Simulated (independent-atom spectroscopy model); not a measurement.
# X-ray reflectivity of Pd / GaAs

Model calculation of the specular X-ray reflectivity by Parratt recursion with Névot-Croce roughness and Henke factors; no beam divergence or background; θ is the grazing angle of incidence, not 2θ. Photon energy 17479.3 eV; layers from the top.

```
layer  density (g/cm³)  thickness (nm)  roughness of its top (nm)
   Pd            10.76            4.44                       0.57
 GaAs             5.32       substrate                       0.51
```

(θ (°), log₁₀ R): (0.100, -0.02), (0.150, -0.15), (0.200, -0.58), (0.250, -0.96), (0.300, -1.37), (0.350, -1.83), (0.400, -2.37), (0.450, -3.06), (0.500, -3.69), (0.550, -3.55), (0.600, -3.41), (0.650, -3.43), (0.700, -3.57), (0.750, -3.82), (0.800, -4.17), (0.850, -4.66), (0.900, -5.39), (0.950, -5.87), (1.000, -5.49), (1.050, -5.33), (1.100, -5.35), (1.150, -5.50), (1.200, -5.75), (1.250, -6.12), (1.300, -6.66), (1.350, -7.58), (1.400, -8.48), (1.450, -7.58), (1.500, -7.39), (1.550, -7.43), (1.600, -7.59), (1.650, -7.87), (1.700, -8.26), (1.750, -8.82)

The reflectivity stays below one half from 0.2° on. Away from its ends the grid shows 3 minima deeper than 0.02 in log₁₀ R, and log₁₀ R is -8.8 at 1.75°.
